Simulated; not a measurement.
SiF₄:
```cif
data_F8Si2
_chemical_formula_sum 'Si2 F8'
_space_group_name_H-M_alt 'I-43m'
_space_group_IT_number 217
_space_group_name_Hall 'I -4 2 3'
_cell_length_a 5.36627
_cell_length_b 5.36627
_cell_length_c 5.36627
_cell_angle_alpha 90.000
_cell_angle_beta 90.000
_cell_angle_gamma 90.000
loop_
_atom_site_label
_atom_site_type_symbol
_atom_site_symmetry_multiplicity
_atom_site_Wyckoff_symbol
_atom_site_fract_x
_atom_site_fract_y
_atom_site_fract_z
_atom_site_occupancy
Si1 Si 2 a 0.00000 0.00000 0.00000 1
F1 F 8 c 0.16798 0.16798 0.16798 1
```
(The calculation used a cell of 5 atoms; values per cell refer to that cell.)

Relaxed with the unnamed program at the r²SCAN level (PAW). Indices refer to the conventional cell of I-43m, a = b = c = 5.3663 Å, α = β = γ = 90.00°.

Problem. Simulate the powder diffraction pattern (Co Kα, λ = 1.79026 Å; lines above 1 %) up to 2θ = 90°.

Solution. Simulated powder pattern, Co Kα, λ = 1.79026 Å (kinematic, ideal powder, no thermal factors, no anomalous dispersion; the 30 strongest lines at most, above 1 %, up to 2θ = 90°):

```tsv
2θ (°)	d (Å)	I/Imax (%)	hkl
27.29	3.795	100	(110)
38.98	2.683	1.2	(200)
48.23	2.191	48	(211)
56.30	1.897	12	(220)
70.60	1.549	3.9	(222)
77.24	1.434	17	(321)
```

The workflow started from a Materials Project entry (that database holds measured and hypothetical structures alike); the Crystallography Open Database files this formula in space group No. 217, but the cells were not matched. The cell was relaxed with r²SCAN under the symmetry of its start; its stability against distortions is not shown here. The substance is a gas or liquid at ambient conditions. A crystal of weakly bound molecules computed without a dispersion correction: the cell and the soft elastic constants depend strongly on that.

Potentials: the later of the program's two PAW sets.
